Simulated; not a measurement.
Clean, relaxed (110) surface of InSb, space group F-43m (No. 216) (top face towards +c; held atoms: 1, 2, 3, 4):

```xyz
12
Lattice="9.2586 0.0000 0.0000 0.0000 6.5469 0.0000 0.0000 0.0000 20.6293" Properties=species:S:1:pos:R:3 pbc="T T T"
In    2.3147    3.2734    8.0000
In    6.9440    3.2734    8.0000
Sb    4.6293    1.6367    8.0000
Sb    0.0000    1.6367    8.0000
In    4.6293    0.4773   10.6184
In    0.0000    0.4773   10.6184
Sb    6.9440    5.3648   10.0556
Sb    2.3147    5.3648   10.0556
In    6.9440    3.2619   12.0036
In    2.3147    3.2619   12.0036
Sb    0.0000    1.9617   13.0479
Sb    4.6293    1.9617   13.0479
```

Method: DFT PBE+D3(BJ), scalar-relativistic, plane waves, PAW. Cutoff 420 eV; k points 2×3×1 on the computed 17-atom cell (Γ-centred); Gaussian smearing, width 0.10 eV; no spin polarisation. A dipole correction removes the field between periodic images along c.

TiCl4 is put on the top face, one molecule per 60.6 Å², and relaxed from 3 starts; the cell is lengthened along c to keep the vacuum. E_ads is per molecule, from the clean relaxed slab and the free relaxed molecule; negative means bound; no zero-point or thermal terms, forces under 0.04 eV/Å, and the free molecule is spin-polarised where open-shell. Heights count from the highest slab atom. Δp counts per cell along +c.

| start | E_ads (eV) | molecule | lowest atom's height (Å) | shortest contact | Δp (e·Å) |
| --- | --- | --- | --- | --- | --- |
| upright, lowest atom Cl over a hollow over In site | -0.64 | whole | 0.87 | Cl–In 3.04 Å | -0.081 |
| heteroatom down, lowest atom Cl over a bridge Sb-Sb site | -0.64 | whole | 0.83 | Cl–In 3.03 Å | -0.080 |
| random tilt, lowest atom Cl over a hollow over In site | -0.67 | whole | 0.98 | Cl–In 3.09 Å | -0.080 |

Each end is the local minimum that its start leads to.

Spin polarisation was left out, and a magnetic state may lie lower.

Wall time of the runs, where recorded: PBE+D3(BJ) cell relaxation (2 atoms), 9.5 s; PBE+D3(BJ) single point (3 runs, 5 to 17 atoms), 4.4 to 25 s each; PBE+D3(BJ) relaxation (4 runs, 12 to 17 atoms), 1.8 to 23 min each. They ran on 4 threads of Arm Neoverse V2. Launch command: `dft run input.yaml --threads 4 --pin off --max-ram 12288MiB --backend cpu --events-out ev --progress --plain --runs-dir out`. The times give a sense of scale, and aren't a controlled comparison. The hosts were shared, so the times are rough. The program was a development build.
